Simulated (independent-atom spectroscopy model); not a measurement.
Neutron scattering length density of Ta₂Pt₃Se₈

Material: Ta₂Pt₃Se₈, density 8.583 g/cm³ (from a DFT-relaxed cell). Calculated from tabulated bound coherent scattering lengths (real part) and cross sections, with absorption scaled as 1/v; nuclear scattering only.

Wavelength 1.54 Å.

| Item | Value |
| --- | --- |
| Scattering length density | 3.48 × 10⁻⁶ Å⁻² |
| Critical q | 0.0132 Å⁻¹ |
| Absorption coefficient | 0.465 cm⁻¹ |
| Incoherent coefficient | 0.00972 cm⁻¹ |
| N × coherent cross section (no crystal structure) | 0.362 cm⁻¹ |
| 1/e length, absorption and incoherent | 21.1 mm |
| X-ray scattering length density at Cu Kα (rₑNΣf₁, Henke) | 57.4 × 10⁻⁶ Å⁻² |
